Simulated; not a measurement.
Structures of SiHg: which is lowest?

Plane-wave DFT with scalar-relativistic PAW potentials, cutoff 420 eV, Γ-centred meshes chosen by cell and gap, Gaussian smearing with energies taken to zero width. Every cell was relaxed (cell and atoms) in a run of its own, within the symmetry of its start. Functional: PBE.

Relaxed structures (starts from databases or built by putting these elements on another compound's sites):
A. Fm-3m, 2 atoms in the computed cell, a = 5.535 Å; sites (symmetry × multiplicity) Si m-3m × 4, Hg m-3m × 4; start: built
B. P4/mmm, 2 atoms in the computed cell, a = 2.872 Å, c = 5.002 Å; sites (symmetry × multiplicity) Si 4/mmm × 1, Hg 4/mmm × 1; start: built
C. Cmcm, 4 atoms in the computed cell, a = 4.878 Å, b = 10.089 Å, c = 3.831 Å; sites (symmetry × multiplicity) Si m2m × 4, Hg m2m × 4; start: built
D. Pm-3m, 2 atoms in the computed cell, a = 3.450 Å; sites (symmetry × multiplicity) Si m-3m × 1, Hg m-3m × 1; start: built

Q: Rank them by energy. Could pressure change the order?

A:
```tsv
structure	group	E − E(lowest) (meV/atom)	V (Å³/atom)	gap on mesh (eV)
C	Cmcm	0.0	23.57	0.00
A	Fm-3m	303	21.20	0.00
B	P4/mmm	351	20.63	0.00
D	Pm-3m	408	20.53	0.00
```

C is lowest, 303 meV/atom under A. B is denser by 2.93 Å³/atom, so pressure favours it: ΔE/ΔV, with ΔE in eV and 1 eV/Å³ = 160.2 GPa, gives about 19 GPa for equal enthalpy if both cells were rigid; at such pressures compression changes ΔV much, so this is a scale only. Other structures may lie lower than all of these, and vibrations aren't counted.

Spin-orbit coupling is left out, which matters for the bands of heavy elements.

Run times: 4 timed runs behind this (PBE cell relaxation; inputs of 2 to 4 atoms) needed 5.5 s to 2.9 min of wall time each, on one thread of Intel Xeon 6975P-C (Granite Rapids), where recorded. Launch command of the longest: `dft run input.yaml --threads 1 --pin off --max-ram 2560MiB --backend cpu --events-out ev --progress --plain --runs-dir out`. Some hosts were shared with other jobs. The program was a development build.
